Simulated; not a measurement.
## VSe2 and its competing phases

Theory: DFT PBE, scalar-relativistic, plane waves, PAW. Settings: cutoff 420 eV, Γ-centred meshes spaced at most about 0.3 Å⁻¹, and about 0.25 Å⁻¹ or finer for metals (2π included), Gaussian smearing. Spin is collinear.

The zero of energy is the elements' standard structures at the same level; no fitted shifts are applied.

All energies are static (0 K, no zero-point motion). Weakly bound directions are ill-defined at this level, which has no dispersion term (P4/mmm, P-3m1), and this can change margins and order among such cells. No Hubbard U is applied to the 3d shell of V. The reference form of Se is held partly by dispersion forces, which this level lacks. Another magnetic order may lie lower.

The competitors are the elements and 6 reference phases of this chemical system (from databases or known types: V2Se9, V3Se4, V5Se4, V5Se8, VSe, VSe2), relaxed at the same level; other known phases may be missing.

The candidate was reached from: random cell.

```cif
data_structure
_symmetry_space_group_name_H-M 'P4/mmm'
_symmetry_Int_Tables_number 123
_cell_length_a 2.7219
_cell_length_b 2.7219
_cell_length_c 9.3809
_cell_angle_alpha 90.000
_cell_angle_beta 90.000
_cell_angle_gamma 90.000
_cell_volume 69.50
loop_
_atom_site_label
_atom_site_type_symbol
_atom_site_symmetry_multiplicity
_atom_site_Wyckoff_symbol
_atom_site_fract_x
_atom_site_fract_y
_atom_site_fract_z
_atom_site_occupancy
V1 V 1 c 0.50000 0.50000 0.00000 1
Se1 Se 2 h 0.50000 0.50000 0.26366 1
```

Task: Where does it stand against these competitors?

Result: Not the lowest form: another structure of the same formula lies lower. Its formation energy is 0.261 eV/atom. The lowest competing phase at this composition is this:

| phase | space group | source | share of atoms | ΔE_f (eV/atom) |
| --- | --- | --- | --- | --- |
| VSe2 | P-3m1 (No. 164) | Materials Project | 1.0000 | -0.700 |

The candidate lies 0.96 eV/atom above this phase. The candidate matches no cell in the subsets of the Crystallography Open Database and the Materials Project at hand. The margin is far too high for a likely synthesis. It carries parallel moments up to 0.7 μB.
